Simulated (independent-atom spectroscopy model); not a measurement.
## Ion backscattering of Er₂Ga₁₀Os₃

Material: Er₂Ga₁₀Os₃, density 10.802 g/cm³ (from a DFT-relaxed cell). Calculated for a thin film: kinematic factor at the mean atomic weight, Rutherford cross section in the laboratory frame with L'Ecuyer screening, area = atoms × cross section. Energy loss, isotope splitting and nuclear resonances are left out, resolution is ideal, and atoms about as light as the ion give no peak.

Input settings:

```yaml
task: "rbs"
elements: ["Er", "Ga", "Os"]
counts: [2, 10, 3]
density: 10.802   # g/cm^3
ion: "Li"
ion_energy: 2.0   # MeV
scattering_angle: 160   # deg
```

Conditions: 2 MeV ⁷Li ions, scattering angle 160°.

| energy (keV) | assignment | relative intensity | kinematic factor | cross section (b/sr) |
| --- | --- | --- | --- | --- |
| 1352 | Ga | 55.5 | 0.6759 | 2.90 |
| 1699 | Er | 53.5 | 0.8497 | 14.0 |
| 1733 | Os | 100.0 | 0.8666 | 17.4 |
